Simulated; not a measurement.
A run. Input:

Input:
```yaml
crystal:
  lattice:
    - [3.8206310157, 0.0, 0.0]
    - [0.0, 3.8206310157, 0.0]
    - [0.0, 0.0, 3.8206310157]
  atoms:
    - { symbol: Ti, position: [0.0, 0.0, 0.0] }
    - { symbol: Rh, position: [0.5, 0.5, 0.0] }
    - { symbol: Rh, position: [0.0, 0.5, 0.5] }
    - { symbol: Rh, position: [0.5, 0.0, 0.5] }
kpoints:
  mp_grid: { grid: [11, 11, 11] }
  band_path:
    path:
      - [[0.0, 0.0, 0.0], [0.0, 0.5, 0.0], [0.5, 0.5, 0.0], [0.0, 0.0, 0.0], [0.5, 0.5, 0.5], [0.0, 0.5, 0.0]]  # Γ-X-M-Γ-R-X
      - [[0.5, 0.5, 0.5], [0.5, 0.5, 0.0]]  # R-M
    npoints: 18
hamiltonian:
  xc: r2scan
  pseudopotentials: { kind: paw }
scf:
  n_extra_bands: 8
  convergence: { dr2_threshold: 0.0000000001 }
  occupations: { method: gaussian, width: 0.1 }
checkpoint: { write: metal.run }
output:
  forces: true
  stress: true
  eigenvalues: true
  cutoff_correction: 700 eV
  dos:
    e_range: [-15.0, 12.0]
    de: 0.05
    nscf_kmesh: { grid: [16, 16, 16] }
    projected: { site_lists: { cell: [Rh, Ti] } }
```

Output (shortened):

```
Pseudopotential: Ti, paw, valence charge 12
Pseudopotential: Rh, paw, valence charge 17
Functional definition: r2SCAN
Crystal: 4 atoms, lattice volume = 55.771 Å³
Basis set: ecut = 500 eV, 1365 PW (Γ), exchange–correlation on 120×120×120 points (64 copies of the dense FFT grid, shifted against one another)
Bands: 40, of which v1, the nominal top of the filled ones, is band 32 counted from 1 (31 counted from 0)
Symmetry: 48 space group operations
Space group: Pm-3m (ITA 221), of the structure as read, at distance tolerance 3.8e-5 Å
k-points: 56 of 1331
SCF iter   1: F=—  HF=-21752.891225 eV  |F-HF|=—  |Δ(HF+E_count)|=         —  Δρ=2.60e-2  dr2=5.50e-1  dr2_τ=6.23e-2  ethr=1.77e-3  ⟨swp⟩=5.5  Hψ=7401  notcnv=0
preconditioner: auto → Kerker (q_TF=auto, 2.784 Å⁻¹)
SCF iter   2: F=—  HF=-21752.907330 eV  |F-HF|=—  |Δ(HF+E_count)|=   1.61e-2  Δρ=1.74e-2  dr2=1.82e-1  dr2_τ=3.32e-2  ethr=8.72e-4  ⟨swp⟩=2.0  Hψ=3031  notcnv=0  defer=126
SCF iter   3: F=—  HF=-21752.899330 eV  |F-HF|=—  |Δ(HF+E_count)|=   8.00e-3  Δρ=6.53e-3  dr2=9.99e-3  dr2_τ=4.08e-4  ethr=2.89e-4  ⟨swp⟩=2.0  Hψ=2561  notcnv=0  defer=126
SCF iter   4: F=—  HF=-21752.900251 eV  |F-HF|=—  |Δ(HF+E_count)|=   9.21e-4  Δρ=1.86e-3  dr2=2.12e-3  dr2_τ=2.27e-4  ethr=1.59e-5  ⟨swp⟩=2.2  Hψ=3433  notcnv=0  defer=126
SCF iter   5: F=—  HF=-21752.900209 eV  |F-HF|=—  |Δ(HF+E_count)|=   4.20e-5  Δρ=3.06e-4  dr2=6.33e-5  dr2_τ=4.69e-6  ethr=3.36e-6  ⟨swp⟩=1.4  Hψ=2270  notcnv=0  defer=126
SCF iter   6: F=—  HF=-21752.900228 eV  |F-HF|=—  |Δ(HF+E_count)|=   1.89e-5  Δρ=2.25e-4  dr2=5.60e-5  dr2_τ=1.15e-6  ethr=1.00e-7  ⟨swp⟩=2.3  Hψ=3249  notcnv=0  defer=126
SCF iter   7: F=—  HF=-21752.900229 eV  |F-HF|=—  |Δ(HF+E_count)|=   4.43e-7  Δρ=2.29e-5  dr2=4.96e-7  dr2_τ=1.40e-8  ethr=8.89e-8  ⟨swp⟩=1.4  Hψ=2185  notcnv=0  defer=126
SCF iter   8: F=—  HF=-21752.900226 eV  |F-HF|=—  |Δ(HF+E_count)|=   3.03e-6  Δρ=9.63e-6  dr2=1.00e-7  dr2_τ=3.28e-9  ethr=7.87e-10  ⟨swp⟩=2.2  Hψ=2966  notcnv=0  defer=126
SCF iter  11: F=-21752.900226 eV  HF=-21752.900226 eV  |F-HF|=7.28e-12  |Δ(HF+E_count)|=  1.09e-11  Δρ=1.49e-7  dr2=1.85e-11  dr2_τ=7.95e-13  ethr=1.00e-12  ⟨swp⟩=8.6  Hψ=7939  notcnv=0
SCF 1 converged in 11 iterations: F = -21752.900226 eV  dr2 = 1.85e-11
NSCF: frozen V_eff on 110 k-points
NSCF: frozen V_eff on 165 k-points
SCF converged after 11 iterations
Free energy (F): -21752.900226 eV
Harris-Foulkes:  -21752.900226 eV  (|F-HF|=7.28e-12)
Internal energy: -21752.883765 eV  (E = F + TS)
E sigma→0 (E₀):  -21752.891996 eV
Entropy (-TS):   -0.016461 eV (-4.115 meV/atom)
Estimated correction to a cutoff of 700 eV: -0.006307 eV
Fermi energy:    20.459813 eV
--- Per-component energies (eV) ---
  E_band       = -470.241649
  E_kinetic    = 1995.533307
  E_local      = -5574.227501  (includes V_loc(G=0)·N_el)
  E_nonlocal   = 1071.025579
  E_hartree    = 2023.522466
  E_xc         = -745.894450
  E_vxc        = -1079.711095  (∫ρ·V_xc dr)
  E_paw        = -11868.787855  (= ΣΔE_a)
  E_vpaw       = -1003.528849  (= ΣTr[D̂ρ^β])
  E_aug_tail   = 0.002392  (compensation charges beyond the density's cutoff)
  E_vtau       = 73.619700  (kinetic-family band-sum trace: ∫τ·v_τ [+ j·A + Jᵃ·Aᵃ] dr)
  E_ewald      = -8652.694368
  E_core_change = -1.363335  (= ΣΔE_core)
  E_smearing   = -0.016461  (= −TS)
  E_closure    = 0.000000  (closes the sum)
  Σ components = -21752.900226   (vs F -21752.900226, Δ=0.00e0)
  [band-id]    e_kinetic+e_local+e_nonlocal+2·e_hartree+e_vxc+e_vpaw+e_augmentation_tail+e_vtau = -470.241535   (vs E_band -470.241649, Δ=1.13e-4)
--- Forces (eV/Å), atoms counted from 1 ---
  atom   1  Ti     0.00000000     0.00000000     0.00000000
  atom   2  Rh     0.00000000     0.00000000     0.00000000
  atom   3  Rh     0.00000000     0.00000000     0.00000000
  atom   4  Rh     0.00000000     0.00000000     0.00000000
  max |Σ_I F_I| component: 0.0 eV/Å
--- Stress (GPa, compression-positive) ---
       -0.000080       0.000000       0.000000
        0.000000      -0.000080       0.000000
        0.000000       0.000000      -0.000080
  P = ⅓ Tr σ = -0.0001 GPa (-0.001 kbar)
--- Band table (eV; the first three rows and the last of 56) ---
  k-point 0: bands = ["-60.2259", "-60.1086", "-60.1086", "-38.9647", "-27.5157", "-27.5157", "-27.5157", "-27.2103", "-27.2103", "-27.2103", "-27.0097", "-27.0097", "-27.0097", "-14.1354", "-14.1354", "-14.1354", "12.8149", "14.4373", "14.8398", "14.8398", …
  k-point 1: bands = ["-60.2238", "-60.1107", "-60.1085", "-38.9647", "-27.5097", "-27.5097", "-27.5060", "-27.2121", "-27.2121", "-27.2109", "-27.0202", "-27.0139", "-27.0139", "-14.1387", "-14.1362", "-14.1362", "12.9297", "14.5108", "14.8929", "14.9298", …
  k-point 2: bands = ["-60.2177", "-60.1167", "-60.1085", "-38.9650", "-27.4929", "-27.4929", "-27.4778", "-27.2178", "-27.2178", "-27.2127", "-27.0509", "-27.0254", "-27.0254", "-14.1476", "-14.1382", "-14.1382", "13.2641", "14.7206", "15.0403", "15.1898", …
  k-point 55: bands = ["-60.1486", "-60.1462", "-60.1462", "-38.9625", "-27.6531", "-27.4793", "-27.4788", "-27.4788", "-27.0438", "-27.0438", "-27.0415", "-27.0225", "-27.0225", "-14.1498", "-14.1484", "-14.1484", "14.8357", "14.9867", "15.0406", "15.0406", …
```

Cost: very roughly 50 core-seconds on shared cores.

The workflow started from a Materials Project entry (that database holds measured and hypothetical structures alike); the Crystallography Open Database files this formula in space group No. 221, but the cells were not matched. Its standing as an ambient phase is unchecked. The r²SCAN relaxation kept the symmetry of its start; whether a distortion lowers the energy is not shown. The run is not spin-polarised. Spin–orbit coupling is left out wherever it is not named.

Potentials: the later of the program's two PAW sets.

The program is a plane-wave DFT code.
